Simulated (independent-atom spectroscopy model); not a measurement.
## X-ray reflectivity of WO₃ / MgO

Simulated: specular X-ray reflectivity by Parratt recursion with Névot-Croce roughness and Henke factors; no beam divergence or background; θ is the grazing angle of incidence, not 2θ. Photon energy 8047.8 eV; layers from the top.

```
layer  density (g/cm³)  thickness (nm)  roughness of its top (nm)
  WO₃             6.44            4.05                       0.64
  MgO             3.58       substrate                       0.84
```

```
θ (°)  log₁₀ R
  0.1    -0.02
 0.15    -0.03
  0.2    -0.04
 0.25    -0.07
  0.3    -0.59
 0.35    -0.95
  0.4    -1.20
 0.45    -1.41
  0.5    -1.61
 0.55    -1.79
  0.6    -1.97
 0.65    -2.16
  0.7    -2.34
 0.75    -2.53
  0.8    -2.73
 0.85    -2.92
  0.9    -3.13
 0.95    -3.33
    1    -3.53
 1.05    -3.71
  1.1    -3.87
 1.15    -4.01
  1.2    -4.11
 1.25    -4.19
  1.3    -4.25
 1.35    -4.32
  1.4    -4.38
 1.45    -4.45
  1.5    -4.53
 1.55    -4.62
  1.6    -4.72
 1.65    -4.83
  1.7    -4.94
 1.75    -5.07
  1.8    -5.20
 1.85    -5.34
  1.9    -5.48
 1.95    -5.62
    2    -5.76
 2.05    -5.90
  2.1    -6.03
 2.15    -6.16
  2.2    -6.28
 2.25    -6.40
  2.3    -6.51
 2.35    -6.61
  2.4    -6.72
 2.45    -6.83
  2.5    -6.94
 2.55    -7.06
  2.6    -7.18
 2.65    -7.30
  2.7    -7.42
 2.75    -7.56
  2.8    -7.69
 2.85    -7.83
  2.9    -7.97
 2.95    -8.11
    3    -8.25
 3.05    -8.39
```

The reflectivity stays below one half from 0.3° on. Away from its ends the grid shows no minima deeper than 0.02 in log₁₀ R, and log₁₀ R is -8.4 at 3.05°.
